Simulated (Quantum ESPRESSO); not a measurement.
Field gradients of AlGa3N4 from a PBE PAW density (pw.x of a modified build of Quantum ESPRESSO, JTH datasets) with the all-electron reconstruction of Petrilli and co-workers. The input of pw.x:

```
&CONTROL
  calculation = 'scf'
  prefix = 'x'
  pseudo_dir = './pseudo'
  outdir = './out'
  tprnfor = .true.
/
&SYSTEM
  ibrav = 0
  nat = 8
  ntyp = 3
  ecutwfc = 50
  ecutrho = 200
  occupations = 'fixed'
  nbnd = 35
/
&ELECTRONS
  conv_thr = 1e-11
/
ATOMIC_SPECIES
Al 26.982 Al.GGA_PBE-JTH.UPF
Ga 69.723 Ga.GGA_PBE-JTH.UPF
N 14.007 N.GGA_PBE-JTH.UPF
CELL_PARAMETERS angstrom
    4.426973100000     0.000000000000     0.000000000000
    0.000000000000     4.426973100000     0.000000000000
    0.000000000000     0.000000000000     4.561123800000
ATOMIC_POSITIONS crystal
Al     0.000000000000     0.000000000000     0.000000000000
Ga     0.500000000000     0.500000000000     0.000000000000
Ga     0.000000000000     0.500000000000     0.500000000000
Ga     0.500000000000     0.000000000000     0.500000000000
N      0.755726876100     0.755726876100     0.244560973700
N      0.755726876100     0.244273123900     0.755439026300
N      0.244273123900     0.244273123900     0.244560973700
N      0.244273123900     0.755726876100     0.755439026300
K_POINTS automatic
5 5 5 0 0 0
```
The cell was made here from a computed Materials Project entry: strained by +2 % along the cube axis and by -1 % across it, atoms relaxed (PBE without dispersion, pw.x of Quantum ESPRESSO, symmetry kept). The parent is AlGa3N4 in P-43m; whether this form has been observed was not checked. Stability against distortions was not tested.

Vzz is the sum of three terms, each taken along its main axis: the smooth valence density, the ions (nucleus and frozen core) with the augmentation charges of all other spheres, and the all-electron minus smooth density in the atom's own sphere. The split hangs on the datasets.  Cores are frozen. Against all-electron runs on small test molecules, this scheme's |Vzz| missed by −7 % on Al, −8 % on Ga, under 1 % on N.

| site | smooth valence density | ions and other spheres | own sphere | Vzz (a.u.) |
|---|---|---|---|---|
| Al (atom 1) | -0.019 | 0.013 | ___ | ___ |
| Ga1 (atom 2) | -0.008 | 0.008 | ___ | ___ |
| Ga2 (atoms 3, 4) | 0.012 | -0.009 | ___ | ___ |
| N (atoms 5, 6, 7, 8) | -0.041 | -0.037 | ___ | ___ |

Problem. Some entries are withheld; supply them.

Solution. 
- Al (atom 1), own sphere: -0.030
- Al (atom 1), Vzz (a.u.): -0.036
- Ga1 (atom 2), own sphere: 0.023
- Ga1 (atom 2), Vzz (a.u.): 0.022
- Ga2 (atoms 3, 4), own sphere: 0.144
- Ga2 (atoms 3, 4), Vzz (a.u.): 0.147
- N (atoms 5, 6, 7, 8), own sphere: -0.099
- N (atoms 5, 6, 7, 8), Vzz (a.u.): -0.177
